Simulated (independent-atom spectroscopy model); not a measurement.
**Ho₃Pd₄: electron backscattering and penetration**

Material: Ho₃Pd₄, density 10.846 g/cm³ (from a DFT-relaxed cell). Monte Carlo simulation with 6000 electron tracks, free-atom Dirac elastic cross sections and the Joy-Luo stopping power; no straggling, secondaries or channelling.

Beam tilt 45° from the normal.

| beam (keV) | backscatter coefficient | mean exit energy / beam energy | depth holding 99 % of tracks (nm) | median deposition depth (nm) | radius holding 90 % of exits (nm) |
| --- | --- | --- | --- | --- | --- |
| 5 | 0.49 | 0.76 | 100 | 26 | 54 |
| 25 | 0.53 | 0.78 | 1200 | 330 | 690 |
| 30 | 0.52 | 0.79 | 1600 | 450 | 910 |

Run: 1.7 s of CPU time on 1 thread of Intel(R) Xeon(R) Processor @ 2.60GHz (shared host), peak memory 0.87 GiB.
